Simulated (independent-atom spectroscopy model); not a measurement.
**X-ray reflectivity of Rh / Fe / MoSe₂ / SrTiO₃**

Calculated: specular X-ray reflectivity by Parratt recursion with Névot-Croce roughness and Henke factors; no beam divergence or background; θ is the grazing angle of incidence, not 2θ. Photon energy 17479.3 eV; layers from the top.

```tsv
layer	density (g/cm³)	thickness (nm)	roughness of its top (nm)
Rh	11.14	2.88	0.68
Fe	7.52	7.08	0.69
MoSe₂	6.38	38.6	0.83
SrTiO₃	5.12	substrate	0.48
```

```csv
θ (°),log₁₀ R
0.06,-0.01
0.07,-0.01
0.08,-0.01
0.09,-0.01
0.1,-0.01
0.11,-0.02
0.12,-0.02
0.13,-0.02
0.14,-0.03
0.15,-0.04
0.16,-0.10
0.17,-0.16
0.18,-0.28
0.19,-0.36
0.2,-0.53
0.21,-0.67
0.22,-0.80
0.23,-1.04
0.24,-1.17
0.25,-1.28
0.26,-1.48
0.27,-1.54
0.28,-1.52
0.29,-1.62
0.3,-1.68
0.31,-1.63
0.32,-1.66
0.33,-1.77
0.34,-1.80
0.35,-1.80
0.36,-1.89
0.37,-2.03
0.38,-2.09
0.39,-2.12
0.4,-2.25
0.41,-2.42
0.42,-2.47
0.43,-2.50
0.44,-2.64
0.45,-2.79
```

The reflectivity stays below one half from 0.19° on. Away from its ends the grid shows 1 minimum deeper than 0.02 in log₁₀ R, and log₁₀ R is -2.8 at 0.45°.
